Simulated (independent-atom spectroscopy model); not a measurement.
Simulated characterisation of Co₃S₄

Density 4.878 g/cm³ (from a cell in the Crystallography Open Database); formula mass 305 g/mol; mass fractions Co 58.0 %, S 42.0 %.

**X-ray fluorescence.** Simulated primary fluorescence of a thick homogeneous sample (Sherman equation, xraylib cascade cross sections); no secondary enhancement or detector response. Only a fixed set of main lines is modelled (Kα, Kβ; from Sc Lℓ, Lη, Lα, Lβ1-4,6,15, Lγ1-3; from Gd Mα and Mβ, which are rough), and Siegbahn partners within 80 eV are merged at their weighted mean. Lines under 1 keV or 0.3 % are left out.

Conditions: 17.479 keV photons, incidence 45°, take-off 45° from the surface.

```csv
energy (keV),assignment,relative intensity,depth (μm)
2.307,"S Kα1,2",0.58,1.7
6.925,"Co Kα1,2",100.0,12
7.649,"Co Kβ1,3",16.6,14
```

The depth is the 1/e sampling depth of each line in this geometry.

**X-ray optical constants.** Computed refractive index n = 1 − δ + iβ (Henke tables, independent atoms, no near-edge structure). The attenuation length counts photoabsorption alone, and no critical angle is given where β exceeds 0.3 δ.

| hν (eV) | δ | β | attenuation length (μm) | critical angle (°) |
| --- | --- | --- | --- | --- |
| 65.5 | 5.622e-02 | 5.489e-02 | 0.0274 | – |
| 91.84 | 3.598e-02 | 2.459e-02 | 0.0437 | – |
| 108 | 2.752e-02 | 1.785e-02 | 0.0512 | – |
| 224 | 9.880e-03 | 8.055e-03 | 0.0547 | – |
| 277 | 7.812e-03 | 5.049e-03 | 0.0705 | – |
| 524.9 | 2.662e-03 | 7.356e-04 | 0.256 | 4.18 |
| 1020 | 8.100e-04 | 3.008e-04 | 0.322 | – |
| 4510.8 | 4.707e-05 | 3.243e-06 | 6.74 | 0.556 |
| 22162.9 | 1.977e-06 | 2.927e-08 | 152 | 0.114 |

The total electron density is 1.40 per Å³.

**Electron-excited X-ray lines.** Line intensities are computed for a thin foil, without absorption or detector efficiency. Only a fixed set of main lines is modelled (Kα, Kβ; from Sc Lℓ, Lη, Lα, Lβ1-4,6,15, Lγ1-3; from Gd Mα and Mβ, which are rough), and Siegbahn partners within 80 eV are merged at their weighted mean. Lines under 0.5 % are left out.

Conditions: 80 keV beam, spectrum up to 20 keV.

| energy (keV) | assignment | relative intensity |
| --- | --- | --- |
| 0.678 | Co Lℓ | 6.2 |
| 0.693 | Co Lη | 1.6 |
| 0.776 | Co Lα1,2 | 70.6 |
| 0.791 | Co Lβ1 | 20.2 |
| 0.866 | Co Lβ3,4 | 3.9 |
| 2.307 | S Kα1,2 | 100.0 |
| 2.464 | S Kβ1,3 | 6.2 |
| 6.925 | Co Kα1,2 | 70.7 |
| 7.649 | Co Kβ1,3 | 9.5 |

**Photoelectron survey.** Simulated without chemical shifts from Dirac-Slater cross sections, dipole angular factors and TPP-2M paths; analyser transmission is flat. The TPP-2M gap parameter is set to 0, which shortens the paths if the solid is an insulator. At this photon energy non-dipole terms are ignored and TPP-2M is extrapolated. Listed are full shells bound by more than 14 eV, with kinetic energy above 150 eV and area above 1 % of the strongest (a doublet is listed only if both partners pass the cuts on binding and kinetic energy, and then whole if its stronger partner passes 1 %); Auger lines and the 2s levels of N, O and F are left out, and shallow levels are bands in real solids.

Conditions: photon energy 2984.3 eV, 45° between source and analyser.

```csv
binding energy (eV),assignment,relative intensity
58.9,Co 3p3/2,12.5
59.9,Co 3p1/2,6.6
101.0,Co 3s,11.5
162.5,S 2p3/2,10.2
163.6,S 2p1/2,5.2
230.9,S 2s,21.4
778.1,Co 2p3/2,85.6
793.2,Co 2p1/2,44.9
925.1,Co 2s,58.6
2472.0,S 1s,100.0
```
